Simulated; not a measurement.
Here is the system:

GaNi$_{3}$C:
```cif
data_CGaNi3
_chemical_formula_sum 'Ga1 C1 Ni3'
_space_group_name_H-M_alt 'P 1'
_space_group_IT_number 1
_cell_length_a 3.73345
_cell_length_b 3.73345
_cell_length_c 3.73345
_cell_angle_alpha 90.000
_cell_angle_beta 90.000
_cell_angle_gamma 90.000
loop_
_space_group_symop_operation_xyz
  'x, y, z'
loop_
_atom_site_label
_atom_site_type_symbol
_atom_site_fract_x
_atom_site_fract_y
_atom_site_fract_z
_atom_site_occupancy
Ga1 Ga 0.00000 0.00000 0.00000 1
C1 C 0.50000 0.50000 0.50000 1
Ni1 Ni 0.00000 0.50000 0.50000 1
Ni2 Ni 0.50000 0.50000 0.00000 1
Ni3 Ni 0.50000 0.00000 0.50000 1
```

This is the PBEsol-relaxed structure.

Problem. All from PBEsol in a plane-wave PAW code, unless another level is named. Predict the Debye temperature from the elastic constants.

Solution. 452 K.

Problem. And the elastic constants (relaxed ions, GPa)?

Solution. C11 = 398, C12 = 134, C44 = 46.2.

Problem. And the highest zone-centre frequency?

Solution. 646 cm⁻¹.

Space group Pm-3m (anti-perovskite). The cell is a constructed one: a structure type filled with these elements; the Crystallography Open Database copy checked does not list it. Its standing as an ambient phase is unchecked. The cell was relaxed with PBEsol under the symmetry of its start; its stability against distortions is not shown here. The workflow began spin-polarised and lost its moments. As this level gives no gap, shear constants depend on the k-mesh and smearing (Fermi–Dirac, 0.1 eV here). As this level gives no gap, phonon frequencies hold no LO–TO term and depend on the k-mesh and smearing (Fermi–Dirac, 0.1 eV here).

Potentials: the earlier of the program's two PAW sets. The files were generated under PBE; for other functionals the program regenerates the frozen cores, and for LDA and PBEsol the local potential too.
